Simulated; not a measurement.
## MoSi2-type AcBr2

Method: PBE, scalar-relativistic; no spin polarisation; PAW, 600 eV, 12×12×12 k-mesh, Gaussian smearing of 0.05 eV; PAW files: the program's generated set soft_2.

```cif
data_structure
_symmetry_space_group_name_H-M 'I4/mmm'
_symmetry_Int_Tables_number 139
_cell_length_a 3.8631
_cell_length_b 3.8631
_cell_length_c 14.6454
_cell_angle_alpha 90.000
_cell_angle_beta 90.000
_cell_angle_gamma 90.000
_cell_volume 218.56
loop_
_atom_site_label
_atom_site_type_symbol
_atom_site_symmetry_multiplicity
_atom_site_Wyckoff_symbol
_atom_site_fract_x
_atom_site_fract_y
_atom_site_fract_z
_atom_site_occupancy
Ac1 Ac 2 a 0.00000 0.00000 0.00000 1
Br1 Br 4 e 0.00000 0.00000 0.37765 1
```

The start was a prototype's sites filled with these elements, not a measured cell.

The cell above was scaled in volume, and shape and atoms were relaxed at each volume within its symmetry. Energies are counted from the cell above.

Cell and atoms are those of this level's equilibrium.

```csv
V (Å³/atom),ΔE (meV/atom),P (GPa)
34.42,1.6,0.31
34.97,?,?
35.70,0.2,0.09
36.43,0.0,0.02
37.15,0.0,-0.02
37.88,0.2,-0.05
38.98,0.6,-0.07
40.07,1.1,-0.07
```

**Question.** Fill in the withheld row.

**Answer.** ΔE (meV/atom): 0.8, P (GPa): 0.18.

**Question.** Can a bulk modulus be trusted from these points?

**Answer.** No. The energies are smooth (scatter 0.02 meV/atom), but the fit's B0′ of 19.6 is out of the usual range: the curve is too flat or too lopsided over this range, as for soft or weakly bound crystals, and a third-order form can't fix it.

The fit puts its minimum at 36.72 Å³/atom, 0.8 % over the cell above, so zero pressure fixes the volume only loosely here.

Scalar-relativistic only: spin–orbit splittings of the heavy atoms' levels are missing. The cell is a metal with an odd number of electrons, and spin polarisation wasn't tried. The structure is built of weakly bound layers, and this functional has no dispersion term, so their spacing and all that hangs on it (volume, the soft elastic constants, low modes, dielectric constants) are poorly given.

Wall-clock times with 3 atoms in the input, where recorded: PBE fixed-volume relaxation (7 runs), 61 s to 1.7 min each; PBE single point, 87 s. They ran on 2 threads of Arm Neoverse V2. Launch command: `dft run input.yaml --threads 2 --pin off --max-ram 3072MiB --backend cpu --events-out ev --progress --plain --runs-dir out`. The times give a sense of scale, and aren't a controlled comparison. The hosts were shared, and the program was a development build.
